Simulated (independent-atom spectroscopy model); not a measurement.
Microprobe k-ratios of Al₂O₃

Material: Al₂O₃, density 3.95 g/cm³ (nominal value). Simulated microprobe data: single-scattering Monte Carlo (8000 tracks, Dirac elastic cross sections, Joy-Luo stopping), k-ratios against notional pure-element standards, absorption on the way out, no fluorescence or Coster-Kronig feeding. H to Be give no line. Absorption of lines under 1 keV comes from tables that are poor there, so their k-ratios are uncertain by tens of per cent; lines near an edge of the matrix are ill-defined too.

Input settings:

```yaml
task: "epma"
elements: ["Al", "O"]
counts: [2, 3]
density: 3.95   # g/cm^3
beam_energy: 20.0   # keV
take_off_angle: 52.5   # deg
```

Beam 20 keV at normal incidence, take-off angle 52.5°.

```tsv
line	mass share (%)	k-ratio	k / mass fraction	escaping fraction	mean depth (nm)
Al Kα	52.9	0.405	0.77	0.69	840
O Kα	47.1	0.238	0.51	0.28	890
```

Run: 0.62 s of CPU time on 1 thread of Intel(R) Xeon(R) Processor @ 2.60GHz (shared host), peak memory 0.87 GiB. The time includes the standards where they had not yet been cached.
